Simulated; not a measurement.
A starting guess for SiC2:

```xyz
6
Lattice="3.2400 0.0000 0.0000 0.0000 3.2400 0.0000 0.0000 0.0000 6.4200" Properties=species:S:1:pos:R:3 pbc="T T T"
Si     0.0000     0.0000     1.6050
Si     0.0000     0.0000     4.8150
C      0.0000     1.6200     0.6700
C      1.6200     0.0000     3.8800
C      0.0000     1.6200     5.7500
C      1.6200     0.0000     2.5400
```

Q: What pressure and largest force component does DFT-r²SCAN with PAW potentials find here?

A: 8.7 GPa and 0.41 eV/Å.

Q: Cell and atoms are relaxed under the start's symmetry. What changes?

A: The volume grows by 1.9 % and the energy changes by -71 meV/atom; space group P4_2/mmc. Structure at the end of this first relaxation, on a coarse k-mesh:
```xyz
6
Lattice="3.1665 0.0000 0.0000 0.0000 3.1665 0.0000 0.0000 0.0000 6.8489" Properties=species:S:1:pos:R:3 pbc="T T T"
Si     0.0000     0.0000     1.7122
Si     0.0000     0.0000     5.1367
C      0.0000     1.5833     0.6802
C      1.5833     0.0000     4.1047
C      0.0000     1.5833     6.1686
C      1.5833     0.0000     2.7442
```

The start of the workflow was typed in or built on a structure type; neither database checked (COD, Materials Project) lists it. The r²SCAN relaxation kept the symmetry of its start; its stability against distortions is not shown here. Its formation energy is positive at this level, so this hypothetical phase is not stable against separation into the elements; at best it is metastable.

Potentials: the later of the program's two PAW sets.
